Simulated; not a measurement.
RbBr2N2: settings compared

Input:

```yaml
crystal:
  lattice:
    - [-4.330176, 0.0, 0.0]
    - [0.0, -4.482204, 4.482204]
    - [0.0, 4.482204, 4.482204]
  atoms:
    - { symbol: Rb, position: [0.0, 0.0, 0.0] }
    - { symbol: "N", position: [0.0, 0.75, 0.25] }
    - { symbol: "N", position: [0.0, 0.25, 0.75] }
    - { symbol: Br, position: [0.5, 0.233, 0.233] }
    - { symbol: Br, position: [0.5, 0.767, 0.767] }
  symmetry: { tolerance: 0.0003 }
kpoints:
  mp_grid: { grid: [4, 3, 3], shift: [0, 0, 0] }
magnetization:
  spin_polarized: false
scf:
  occupations: { method: gaussian, width: 0.0109 }
hamiltonian:
  pseudopotentials: { kind: paw }
  xc: r2scan
basis:
  ecutwfc: 500
output:
  forces: true
  stress: true
  eigenvalues: true
  write_density: true
  write_potential: true
  elf: true
  volumetric_format: npy
```

The command:

```bash
dft run input.yaml --threads 1 --pin off --max-ram 2560MiB --backend cpu --events-out ev --progress --plain --runs-dir out
```

Origin of the cell: a known structure type with other elements, at an estimated volume, so it need not be a known compound.

Output of this run (shortened):

```
SCF iter   1: F=—  HF=-9618.935748 eV  Δρ=3.64e-2  dr2=2.59e0  dr2_τ=1.03e-1
SCF iter   2: F=—  HF=-9618.754118 eV  Δρ=9.65e-3  dr2=1.86e-1  dr2_τ=3.96e-2  defer=11
SCF iter   3: F=—  HF=-9618.768995 eV  Δρ=5.48e-3  dr2=5.52e-2  dr2_τ=2.63e-3  defer=11
SCF iter   4: F=—  HF=-9618.766643 eV  Δρ=3.61e-3  dr2=2.61e-2  dr2_τ=5.65e-4  defer=11
SCF iter   5: F=—  HF=-9618.768274 eV  Δρ=4.82e-3  dr2=3.35e-2  dr2_τ=1.48e-3  defer=11
SCF iter   6: F=—  HF=-9618.766701 eV  Δρ=1.54e-3  dr2=8.23e-3  dr2_τ=1.82e-4  defer=11
SCF iter   7: F=—  HF=-9618.766398 eV  Δρ=4.47e-4  dr2=5.21e-4  dr2_τ=3.66e-5  defer=11
SCF iter   8: F=—  HF=-9618.766532 eV  Δρ=2.36e-4  dr2=1.70e-4  dr2_τ=3.05e-6  defer=12
SCF iter   9: F=—  HF=-9618.766541 eV  Δρ=1.19e-4  dr2=1.68e-5  dr2_τ=3.62e-7  defer=12
SCF iter  10: F=—  HF=-9618.766549 eV  Δρ=1.74e-5  dr2=5.63e-7  dr2_τ=3.43e-8  defer=12
SCF iter  11: F=-9618.766549 eV  HF=-9618.766549 eV  Δρ=3.61e-6  dr2=3.93e-8  dr2_τ=2.06e-9
SCF 1 converged in 11 iterations: F = -9618.766549 eV  dr2 = 3.93e-8
SCF converged after 11 iterations
Free energy (F): -9618.766549 eV
Harris-Foulkes:  -9618.766549 eV  (|F-HF|=2.95e-8)
Internal energy: -9618.764449 eV  (E = F + TS)
E sigma→0 (E₀):  -9618.765499 eV
Entropy (-TS):   -0.002101 eV (-0.420 meV/atom)
Fermi energy:    -1.177032 eV
--- Per-component energies (eV) ---
  E_band       = -255.677229
  E_kinetic    = 695.298212
  E_local      = -1853.779078  (includes V_loc(G=0)·N_el)
  E_nonlocal   = 406.926239
  E_hartree    = 544.660578
  E_xc         = -730.923439
  E_vxc        = -531.801858  (∫ρ·V_xc dr)
  E_paw        = -7429.005450  (= ΣΔE_a)
  E_vpaw       = -92.854505  (= ΣTr[D̂ρ^β])
  E_aug_tail   = 0.000027  (compensation charges beyond the density's cutoff)
  E_vtau       = 31.216661  (kinetic-family band-sum trace: ∫τ·v_τ [+ j·A + Jᵃ·Aᵃ] dr)
  E_ewald      = -1251.419095
  E_core_change = -0.522444  (= ΣΔE_core)
  E_smearing   = -0.002101  (= −TS)
  Σ components = -9618.766549   (vs F -9618.766549, Δ=0.00e0)
--- Forces (eV/Å), atoms counted from 1 ---
  atom   1  Rb     0.000000     0.000000     0.000000
  atom   2  N      0.000000     0.492252     0.000000
  atom   3  N      0.000000    -0.492252     0.000000
  atom   4  Br     0.000000     0.000000     1.091929
  atom   5  Br     0.000000     0.000000    -1.091929
  max |Σ_I F_I| component: 0.0 eV/Å
--- Stress (GPa, compression-positive) ---
        2.304055       0.000000       0.000000
        0.000000      -0.831032       0.000000
        0.000000       0.000000       1.202398
  P = ⅓ Tr σ = 0.8918 GPa (8.918 kbar)
```

The same input was run again with these changes:

1. `basis.xc_grid` default → 1
2. `kpoints.mp_grid.shift` [0, 0, 0] → [0.5, 0.5, 0.5]; `basis.ecutwfc` 500 → "300 eV"
3. `scf.eigensolver.kind` default → davidson; `basis.precision` default → f64; `scf.occupations.method` gaussian → methfessel_paxton; `scf.occupations.width` 0.0109 → 0.005
4. `magnetization` { spin_polarized: false } → default; `crystal.atoms[0].spin` default → 2.0; `scf.max_iter` default → 80; typed moments: Rb1 2

```json
{"run": "base", "end": "converged", "SCF iterations": "11", "P (GPa)": "0.89", "max force component (eV/Å)": "1.092", "moment (μB)": "–", "ΔE(σ→0) (meV/atom)": "0"}
{"run": "1", "end": "converged", "SCF iterations": "11", "P (GPa)": "0.88", "max force component (eV/Å)": "1.187", "moment (μB)": "–", "ΔE(σ→0) (meV/atom)": "1.22"}
{"run": "2", "end": "converged", "SCF iterations": "11", "P (GPa)": "0.86", "max force component (eV/Å)": "1.135", "moment (μB)": "–", "ΔE(σ→0) (meV/atom)": "107.85"}
{"run": "3", "end": "converged", "SCF iterations": "17", "P (GPa)": "0.88", "max force component (eV/Å)": "1.087", "moment (μB)": "–", "ΔE(σ→0) (meV/atom)": "0.08"}
{"run": "4", "end": "input refused", "SCF iterations": "0", "P (GPa)": "–", "max force component (eV/Å)": "–", "moment (μB)": "–", "ΔE(σ→0) (meV/atom)": "–"}
```

Energies are compared only where functional, datasets, charge and starting cell are the same.

Not properties of the system: run 2 (too coarse or loose: `basis.ecutwfc` = "300 eV").

Caveats of the base run: no moments, though an odd count or open d shells may carry them; the k mesh is coarse if the cell is a metal.

Run 2: the cutoff lies below the datasets' advice.

Time of the base run: 14 s on 1 thread of Arm Neoverse V2 (shared host), peak memory 0.69 GiB, from the program's own first density.
